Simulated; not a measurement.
With r²SCAN (plane waves, PAW), LaB in the rock salt structure (Fm-3m) relaxes to a = 5.688 Å. La has 6 nearest neighbours from 2.84 Å (octahedral); B has 6 nearest neighbours from 2.84 Å (octahedral). Against the elements it lies at 51 kJ/mol-atom, with no fitted shifts.

Electronic character: metallic (no gap). Gap from r²SCAN with spin–orbit coupling: none (metallic).

The relaxed-ion elastic constants in GPa are C11 = 1.4, C12 = 84.6, C44 = 7.5. Bader charges are La +1.36, B -1.36 e.

The start of the workflow was typed in or built on a structure type; neither database checked (COD, Materials Project) lists it. It is a hypothetical cell, not a known phase of La and B. The r²SCAN relaxation kept the symmetry of its start. At this level the phase is mechanically unstable. Its formation energy is positive at this level, so it is also unstable against the elements; being mechanically unstable, it is not even metastable. As this level gives no gap, shear constants depend on the k-mesh and smearing (Fermi–Dirac, 0.1 eV here). On the denser mesh and wider smearing of the elastic run this cell carries a stress of 0.5 GPa. The references are the lowest solids computed at this level, not always the standard phases. Scalar-relativistic: spin–orbit coupling is off unless named, which matters more the heavier the elements.

Potentials: the earlier of the program's two PAW sets. The files were generated under PBE; for other functionals the program regenerates the frozen cores, and for LDA and PBEsol the local potential too.
